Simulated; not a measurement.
# K₃Sb₂Au₃: reading a single point

```
CELL_PARAMETERS angstrom
6.27557 0.00000 0.00000
-3.13779 5.43481 0.00000
-3.13779 1.81160 7.26311
ATOMIC_POSITIONS crystal
K 0.50000 0.50000 0.50000
Au 0.50000 0.00000 0.00000
Au 0.00000 0.50000 0.00000
Au 0.50000 0.50000 0.00000
Sb 0.24230 0.75770 0.72690
Sb 0.75770 0.24230 0.27310
K 0.08070 0.91930 0.24210
K 0.91930 0.08070 0.75790
```

Single point with r2SCAN, no spin polarisation. Cutoff 500 eV, PAW datasets, 5×5×5 Γ-centred k mesh, fermi-dirac filling (width 0.1 eV).

Task: What is the formation energy?

Result: -0.55 eV an atom against the elements' usual phases (free molecules for gases, crystals otherwise, with no correction for O₂ or N₂), so it is bound against them; other compounds may still compete. Relaxing would lower it.

Task: Metal or insulator? Give the gap.

Result: The gap is 1.28 eV, indirect (the least direct gap found is 1.38 eV).

Task: Where is the largest force?

Result: The largest is on Sb5 (and as large on other atoms): 0.07 eV/Å, components (0.00, 0.00, 0.07). It makes 42° with the line to a nearest neighbour, Au2 at 2.69 Å, pointing towards it.

Task: Is the cell too large or too small?

Result: The pressure is -0.4 GPa (compression positive), so with the atoms held at these fractions the cell is close to zero pressure.

Task: Give the Bader charges.

Result: Bader charges in e: K +0.78 to +0.81, Sb -0.42, Au -0.51. In the mean K gives up most and Au takes most.

Origin: a database entry at a rescaled volume. Caveats: no spin-orbit coupling, which can shift this gap by tenths of an eV.

The run behind this (8 atoms in its input) took 88 s (wall time) on one thread (processor not recorded). The program was a development build.
